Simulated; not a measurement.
The start is a relaxed CoO cell with every coordinate shifted by Gaussian noise of σ = 0.2 Å. The structure is fully relaxed (lattice and positions, P = 0) with r2SCAN (plane waves to 500 eV, PAW, scalar-relativistic). The first steps use a coarse 9×9×9 k-mesh.

Starting cell:
```
CELL_PARAMETERS angstrom
      0.00000     2.27104     2.27104
      2.27104     0.00000     2.27104
      2.27104     2.27104     0.00000
ATOMIC_POSITIONS crystal
  Co 0.55184 0.50418 0.49707
  O  0.70124 0.77517 0.84849
```
Spin-polarised start, with parallel moments on Co.

- Initial pressure: +5.4 GPa (positive: the cell is compressed)
- Energy released: 0.22 eV/atom
- Relative to the parent: The parent structure is recovered, F-43m (No. 216)
- Band gap at the end: 0.32 eV, direct within 0.03 eV (at Γ); its edges lie in opposite spin channels (no spin-orbit coupling)
- Moments at the end: net 1.50 μB/atom, ferromagnetic
- Optimiser moves: 9

The end point of the relaxation:

```cif
data_Co4O4
_chemical_formula_sum 'Co4 O4'
_space_group_name_H-M_alt 'F-43m'
_space_group_IT_number 216
_space_group_name_Hall 'F -4 2 3'
_cell_length_a 4.54225
_cell_length_b 4.54225
_cell_length_c 4.54225
_cell_angle_alpha 90.000
_cell_angle_beta 90.000
_cell_angle_gamma 90.000
loop_
_atom_site_label
_atom_site_type_symbol
_atom_site_symmetry_multiplicity
_atom_site_Wyckoff_symbol
_atom_site_fract_x
_atom_site_fract_y
_atom_site_fract_z
_atom_site_occupancy
Co1 Co 4 b 0.50000 0.50000 0.50000 1
O1 O 4 c 0.25000 0.25000 0.25000 1
```
(The calculation used a cell of 2 atoms; values per cell refer to that cell.)

Final values are on a 12×12×12 k-mesh of the relaxed cell. Spin state reached: ferromagnetic (net 1.50 μB/atom), from parallel starting moments; other spin orders were not run from this start. Real CoO is an antiferromagnetic insulator. No Hubbard U is applied.

The cell that was disturbed is our relaxation of an entry of Materials Project.
